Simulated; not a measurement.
Input:

LiTaO₃:
Space group P4/mbm (No. 127); a = b = 5.318 Å, c = 3.887 Å, α = β = γ = 90.00°

| atom | site | symmetry | x | y | z |
|---|---|---|---|---|---|
| Li | 2c | m.mm | 0.0000 | 0.5000 | 0.5000 |
| Ta | 2a | 4/m.. | 0.0000 | 0.0000 | 0.0000 |
| O | 2b | 4/m.. | 0.5000 | 0.5000 | 0.5000 |
| O | 4g | m.2m | 0.1745 | 0.3255 | 0.0000 |

This is the LDA-relaxed structure.

Problem. All from LDA (plane waves, PAW), unless another level is named. Give the electronic dielectric constant ε∞ (DFPT).

Solution. 5.41 (xx = yy), 5.39 (zz).

Problem. And the Born charges (a third of the trace)?

Solution. Li +1.20, Ta +8.18, O -3.20 to -3.10 e.

The workflow started from a Materials Project entry (that database holds measured and hypothetical structures alike); the Crystallography Open Database copy checked does not list it. It is not the phase usual at ambient conditions (space group No. 161). Symmetry was held in the LDA relaxation. At this level the phase is dynamically unstable (imaginary phonons). No spin polarisation was allowed. Scalar-relativistic: spin–orbit coupling is off unless named, which matters more the heavier the elements.

Potentials: the later of the program's two PAW sets.
